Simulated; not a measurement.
# How far is this Ge4F from the hull?

All numbers below come from DFT PBE, scalar-relativistic, plane waves, PAW. Settings: cutoff 420 eV, Γ-centred meshes spaced at most about 0.3 Å⁻¹, and about 0.25 Å⁻¹ or finer for metals (2π included), Gaussian smearing. No spin polarisation.

Energies over the elements count from the elements' standard structures at the same level (F₂ as a molecule), with no fitted energy shifts.

All energies are static (0 K, no zero-point motion). 

The competitors are the elements and 5 reference phases of this chemical system (from databases or known types: Ge3F8, Ge5F12, Ge7F16, GeF2, GeF4), relaxed at the same level; other known phases may be missing.

The candidate was reached from: random cell.

```cif
data_structure
_symmetry_space_group_name_H-M 'P 1'
_symmetry_Int_Tables_number 1
_cell_length_a 4.4053
_cell_length_b 4.4053
_cell_length_c 5.7647
_cell_angle_alpha 90.000
_cell_angle_beta 90.000
_cell_angle_gamma 120.000
_cell_volume 96.89
loop_
_atom_site_label
_atom_site_type_symbol
_atom_site_fract_x
_atom_site_fract_y
_atom_site_fract_z
_atom_site_occupancy
Ge1 Ge 0.33333 0.66667 0.76875 1
Ge2 Ge 0.33333 0.66667 0.23125 1
Ge3 Ge 0.66667 0.33333 0.23125 1
Ge4 Ge 0.66667 0.33333 0.76875 1
F1 F 0.00000 0.00000 0.00000 1
```

Question: Where does it stand against these competitors?

Answer: Not stable. Its formation energy is -0.194 eV/atom. The lowest competing mixture at this composition is this:

```csv
phase,space group,source,share of atoms,ΔE_f (eV/atom)
Ge,-,element,0.7000,-0.0032
GeF2,P2_12_12_1 (No. 19),COD,0.3000,-2.094
```

The lowest database cell of Ge (-0.0032) lies slightly below the reference, hence the non-zero entry.

The mixture lies at -0.630 eV/atom, and the candidate lies 0.44 eV/atom above it. The candidate matches no cell in the subsets of the Crystallography Open Database and the Materials Project at hand. A phase this far over the hull is unlikely to be made. It holds Ge–Ge nets (shortest 2.54 Å).
